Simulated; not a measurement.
## LaBe: balancing the decomposition

Computed with DFT PBE, scalar-relativistic, plane waves, PAW. All cells share a 420 eV cutoff and Γ-centred k meshes spaced at most about 0.3 Å⁻¹ (about 0.25 or finer for metals, 2π included). No spin polarisation.

Formation energies are uncorrected and refer to the elements' standard structures at the same level.

All energies are static (0 K, no zero-point motion).

A trial structure of LaBe (reached from: GdRh type (Pm-3m); relaxed: space group Pm-3m (No. 221), a = 3.599 Å) has a formation energy of 0.242 eV/atom. At its composition the lowest mixture among the elements and 1 reference phase computed alike (others may be missing) consists of these:

```
         phase             source  ΔE_f (eV/atom)
    La (solid)            element           0.000
LaBe13 (Fm-3c)  Materials Project          -0.131
```

Question: Write the balanced decomposition and find its energy per atom, per formula unit and per mole of formula units.

Answer: Balancing La and Be gives 13 LaBe → 12 La + LaBe13. The left side holds 26 atoms, and the products take 12/26 (La) and 14/26 (LaBe13) of them. The mixture therefore lies at 12/26 × (0.000) + 14/26 × (-0.131) = -0.071 eV/atom. The reaction energy is -0.071 − (0.242) = -0.313 eV/atom. Times 2 atoms that is -0.626 eV per LaBe, and times 96.485 it is -60 kJ per mole of LaBe. Decomposition is downhill, so the trial structure is unstable against this mixture.
